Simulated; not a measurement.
Formation energies at 0 K from the unnamed program at the PBEsol level (PAW), against the elements in the same set-up, with no fitted corrections:

| phase | ΔH_f (eV/atom) |
|---|---|
| TaC, zinc blende | -0.059 |
| Ta2C, P4/nmm (Ta on 2a, Ta on 2c, C on 2c) | 0.307 |
| Ta4C3, R-3m (Ta on 6c, C on 6c, Ta on 6c, C on 3a) | -0.698 |

### Question
Is Ta4C3, R-3m (Ta on 6c, C on 6c, Ta on 6c, C on 3a) stable against these phases and the elements?

### Answer
The lowest competing mixture is 0.86 TaC + 0.14 Ta (fractions of atoms) at -0.050 eV/atom, so it lies 648 meV/atom below it and is stable within this set. This set lacks rocksalt TaC, the usual phase of TaC and far more stable than zinc blende, and the known layered hexagonal or trigonal Ta2C. The large margin therefore reflects weak competitors and doesn't show that Ta4C3 is stable against the real phases.

Constructed cells (a structure type filled with these elements, in neither database checked): Ta2C, P4/nmm (Ta on 2a, Ta on 2c, C on 2c). Typed or built starts, not in the databases checked: Ta4C3, R-3m (Ta on 6c, C on 6c, Ta on 6c, C on 3a); TaC, zinc blende. Not the usual ambient phase: TaC, zinc blende. All cells were relaxed under the symmetry of their starts (and spin orders); stability against distortions was not tested throughout. Named crystals with no word on spin ran without spin polarisation. Spin–orbit coupling is left out wherever it is not named.

Potentials: the earlier of the program's two PAW sets. The files were generated under PBE; for other functionals the program regenerates the frozen cores, and for LDA and PBEsol the local potential too.

Formation energies count from the lowest solids of the elements computed at the same level, not from gases.
